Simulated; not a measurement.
Data:

MgIn2O4:
Space group I-4 (No. 82); a = 4.7709 Å, b = 4.7709 Å, c = 9.8963 Å, α = 90.00°, β = 90.00°, γ = 90.00°

| atom | site | symmetry | x | y | z |
|---|---|---|---|---|---|
| In | 2b | -4.. | 0.0000 | 0.0000 | 0.5000 |
| In | 2d | -4.. | 0.5000 | 0.0000 | 0.2500 |
| Mg | 2a | -4.. | 0.0000 | 0.0000 | 0.0000 |
| O | 8g | 1 | 0.2817 | 0.2346 | 0.3891 |
(The calculation used a cell of 7 atoms; values per cell refer to that cell.)

This is the PBEsol-relaxed structure.

### Question
All from the unnamed program at the PBEsol level (PAW), unless another level is named. Give the Born charges (a third of the trace).

### Answer
In +2.82 to +2.84, Mg +1.85, O -1.88 e.

### Question
And the electronic dielectric constant ε∞ (DFPT)?

### Answer
3.80 (xx = yy), 3.98 (zz).

The cell is a constructed one: a structure type filled with these elements; neither database checked (COD, Materials Project) lists it. Its standing as an ambient phase is unchecked. The cell was relaxed with PBEsol under the symmetry of its start. At this level the phase is mechanically unstable. Scalar-relativistic: spin–orbit coupling is off unless named, which matters more the heavier the elements.

Potentials: the earlier of the program's two PAW sets. The files were generated under PBE; for other functionals the program regenerates the frozen cores, and for LDA and PBEsol the local potential too.
